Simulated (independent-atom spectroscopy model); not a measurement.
## X-ray reflectivity of Ag / TiN / NbN / Si

Simulated: specular X-ray reflectivity by Parratt recursion with Névot-Croce roughness and Henke factors; no beam divergence or background; θ is the grazing angle of incidence, not 2θ. Photon energy 8047.8 eV; layers from the top.

```
layer  density (g/cm³)  thickness (nm)  roughness of its top (nm)
   Ag             9.05            19.4                       0.53
  TiN             4.44            2.58                       0.23
  NbN             7.98            7.49                       0.79
   Si             2.33       substrate                        0.8
```

```tsv
θ (°)	log₁₀ R
0.08	-0.02
0.11	-0.02
0.14	-0.03
0.17	-0.04
0.2	-0.04
0.23	-0.05
0.26	-0.07
0.29	-0.08
0.32	-0.10
0.35	-0.13
0.38	-0.20
0.41	-0.38
0.44	-0.57
0.47	-1.14
0.5	-1.41
0.53	-0.96
0.56	-1.10
0.59	-1.80
0.62	-2.47
0.65	-1.74
0.68	-1.69
0.71	-1.88
0.74	-2.06
0.77	-2.26
0.8	-2.81
0.83	-3.06
0.86	-2.31
0.89	-2.08
0.92	-2.15
0.95	-2.55
0.98	-3.87
1.01	-3.20
1.04	-2.67
1.07	-2.61
1.1	-2.78
1.13	-3.09
1.16	-3.38
1.19	-3.65
1.22	-3.93
1.25	-3.60
1.28	-3.22
1.31	-3.09
1.34	-3.18
1.37	-3.56
1.4	-4.60
1.43	-4.33
1.46	-3.72
1.49	-3.58
1.52	-3.65
1.55	-3.82
```

The reflectivity stays below one half from 0.41° on. Away from its ends the grid shows 6 minima deeper than 0.02 in log₁₀ R, and log₁₀ R is -3.8 at 1.55°.
